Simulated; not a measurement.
## Mg3TiNO3: computed property card

Mg3TiNO3:
```
CELL_PARAMETERS angstrom
      2.96236     0.00000     0.00000
      0.00000     2.96236     0.00000
      0.00000     0.00000     8.59496
ATOMIC_POSITIONS crystal
  Ti 0.00000 0.00000 0.00000
  N  0.50000 0.50000 0.00000
  Mg 0.50000 0.50000 0.25306
  O  0.00000 0.00000 0.25544
  Mg 0.00000 0.00000 0.50000
  O  0.50000 0.50000 0.50000
  Mg 0.50000 0.50000 0.74694
  O  0.00000 0.00000 0.74456
```

Space group P4/mmm (No. 123); conventional cell a = 2.9624 Å, b = 2.9624 Å, c = 8.5950 Å, α = 90.00°, β = 90.00°, γ = 90.00°.

Method: r²SCAN in a plane-wave PAW code. Geometry: relaxed at this level of theory. Other levels are named where they apply.

**Cell and energy**

```
Property                                                      Result
-----------------------------------------------------  -------------
Volume per atom                                              9.43 Å³
Density                                                   4.02 g/cm³
Formation energy from the elements (no fitted shifts)  -2.58 eV/atom
```

**Electronic structure**

```
Quantity                                                                    Result
------------------------------------  --------------------------------------------
Electronic character                                             metallic (no gap)
Density of states at the Fermi level  0.17 states/eV per atom (mean over ±0.08 eV)
```

**Magnetism**

```
Item                                              Result
--------------  ----------------------------------------
Magnetic order  non-magnetic (starting moments vanished)
```

**Mechanics**

```
Property                              Value
----------------------------------  -------
Bulk modulus (Birch–Murnaghan fit)  191 GPa
Pressure derivative B′                  4.3
```

**Charges**

```
Quantity                                                 Value
-------------  -----------------------------------------------
Bader charges  Ti +1.86, N -1.97, Mg +1.74, O -1.74 to -1.69 e
```

The start of the workflow was typed in or built on a structure type; neither database checked (COD, Materials Project) lists it. Its standing as an ambient phase is unchecked. Symmetry was held in the r²SCAN relaxation; whether a distortion lowers the energy is not shown. The workflow began spin-polarised and lost its moments. The cell computed holds one magnetic atom, so no antiferromagnetic order was within reach. The compound may be a true metal, but semilocal functionals without U, or a wrong spin order, can also close a gap. The references are the lowest solids computed at this level, not always the standard phases (solids in place of the gases).

Potentials: the earlier of the program's two PAW sets. The files were generated under PBE; for other functionals the program regenerates the frozen cores, and for LDA and PBEsol the local potential too.
